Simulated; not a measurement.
# What a change of settings does to a run on RaF$_{2}$

The cell is COD entry 1010655, as deposited and not checked against the literature; nothing was relaxed. It is an old determination, and later ones may differ.

First run: DFT, PBE, all-electron LAPW, non-relativistic.

Command: `dft run input.yaml --threads 1 --pin off --max-ram 4096MiB --backend cpu --events-out ev --progress --plain --runs-dir out` The run took 6 s on 1 thread of AMD EPYC 9R45 96-Core Processor (Zen 5), with other jobs on the host, peak memory 0.39 GiB.

```yaml
crystal:
  lattice:
    - [0.0, 3.184, 3.184]
    - [3.184, 0.0, 3.184]
    - [3.184, 3.184, 0.0]
  atoms:
    - { symbol: Ra, position: [0.0, 0.0, 0.0] }
    - { symbol: F, position: [0.25, 0.25, 0.25] }
    - { symbol: F, position: [0.75, 0.75, 0.75] }
kpoints:
  mp_grid: { grid: [8, 8, 8] }
  band_path:
    path:
      - [0.0, 0.0, 0.0]
      - [0.5, 0.0, 0.5]
      - [0.625, 0.25, 0.625]
      - [0.375, 0.375, 0.75]
      - [0.0, 0.0, 0.0]
      - [0.5, 0.5, 0.5]
      - [0.5, 0.25, 0.75]
      - [0.5, 0.0, 0.5]
    npoints: 5
scf:
  occupations: { method: fermi_dirac, width: 0.03 }
hamiltonian:
  xc: pbe
  pseudopotentials:
    kind: all_electron
    lapw: { basis_error: 0.0005 }
    relativity: none
output:
  forces: true
  stress: true
  eigenvalues: true
```

Result: converged; pressure 3.42 GPa; gap on the k mesh 6.77 eV; 8 SCF iterations.

No spin–orbit coupling, which matters for the heavy atoms here.

The input is then changed:

```diff
@@ -24,5 +24,5 @@
   occupations: { method: fermi_dirac, width: 0.03 }
 hamiltonian:
-  xc: pbe
+  xc: revpbe
   pseudopotentials:
     kind: all_electron
```

**Question.** What does the second run give?

**Answer.** It converged; pressure 5.42 GPa; gap on the k mesh 6.95 eV; 9 SCF iterations.

The results part of its log:

```
SCF 1 converged in 9 iterations: F = -633985.367653 eV  dr2 = 5.46e-10
NSCF: frozen V_eff on 36 k-points
SCF converged after 9 iterations
Free energy (F): -633985.367653 eV
Harris-Foulkes:  -633985.367653 eV  (|F-HF|=1.16e-9)
Internal energy: -633985.367653 eV  (E = F + TS)
E sigma→0 (E₀):  -633985.367653 eV
Fermi energy:    10.444913 eV
--- Per-component energies (eV) ---
  E_band       = -5716.770802
  E_kinetic    = 633842.642948
  E_xc         = -11612.952983
  E_electrostatic = -1256215.057619  (all electrons and nuclei)
  E_smearing   = -0.000000  (= −TS)
  E_closure    = 0.000000  (closes the sum)
  E_atoms      = -633968.505120  (free atoms, spherical and without spin; not in F)
  Σ components = -633985.367653   (vs F -633985.367653, Δ=0.00e0)
  Basis errors (estimates in eV, not in F): energy 1.9e-4 per atom: plane waves 1.7e-4 (9.4e-5 summed), levels above the bands 1.5e-100, relativity 0.0e0, radial functions 1.9e-5, core shells 1.3e-9; eigenvalues (radial functions only) 8.4e-7; not estimated: angular momenta, meshes, grids; target (lapw.basis_error) 5.0e-4; muffin-tin radii F 1.276 Å, Ra 1.481 Å
--- Forces (eV/Å), atoms counted from 1 ---
  atom   1  Ra     0.00000000    -0.00000000    -0.00000000
  atom   2  F     -0.00000000     0.00000000     0.00000000
  atom   3  F      0.00000000    -0.00000000    -0.00000000
  max |Σ_I F_I| component: 4.63e-18 eV/Å
--- Stress (GPa, compression-positive) ---
        5.416430       0.000000      -0.000000
        0.000000       5.416430       0.000000
       -0.000000       0.000000       5.416430
  P = ⅓ Tr σ = 5.4164 GPa (54.164 kbar)
--- Band table (eV; the first three rows and the last of 29) ---
  k-point 0: bands = ["-285.4587", "-285.4587", "-285.4587", "-285.4558", "-285.4558", "-285.4558", "-285.4518", "-176.0322", "-132.6000", "-132.6000", "-132.6000", "-58.2587", "-58.2587", "-58.2550", "-58.2550", "-58.2550", "-12.9835", "-12.1642", "-9.6080", "0.9180", "0.9180", "0.9180", "5.3483", "5.3483", "5.3483", "6.7050", "6.7050", "6.7050", "14.4600", "15.7881", "15.7881", "17.2418", "17.2418", "17.2418"]
  k-point 1: bands = ["-285.4587", "-285.4587", "-285.4587", "-285.4558", "-285.4558", "-285.4558", "-285.4518", "-176.0322", "-132.6000", "-132.6000", "-132.6000", "-58.2587", "-58.2587", "-58.2550", "-58.2550", "-58.2550", "-12.9321", "-12.1753", "-9.6730", "0.8516", "0.8769", "0.8769", "5.4166", "5.4166", "5.5345", "6.6378", "6.7059", "6.7059", "14.7732", "15.7455", "15.7455", "17.1415", "17.3157", "17.3157"]
  k-point 2: bands = ["-285.4587", "-285.4587", "-285.4587", "-285.4558", "-285.4558", "-285.4558", "-285.4518", "-176.0322", "-132.6000", "-132.6000", "-132.6000", "-58.2587", "-58.2587", "-58.2550", "-58.2550", "-58.2550", "-12.7924", "-12.2110", "-9.8369", "0.7090", "0.7826", "0.7826", "5.5633", "5.5633", "5.9712", "6.5074", "6.7243", "6.7243", "15.3753", "15.6976", "15.6976", "16.8196", "17.3394", "17.3472"]
  k-point 28: bands = ["-285.4587", "-285.4587", "-285.4587", "-285.4558", "-285.4558", "-285.4558", "-285.4518", "-176.0322", "-132.6000", "-132.6000", "-132.6000", "-58.2587", "-58.2586", "-58.2550", "-58.2550", "-58.2549", "-12.3358", "-12.3358", "-10.3100", "0.2724", "0.6552", "0.6552", "5.8510", "6.4160", "6.4597", "6.6164", "6.6164", "6.6638", "14.0884", "16.2405", "16.4842", "16.4842", "17.0975", "17.0975"]
```
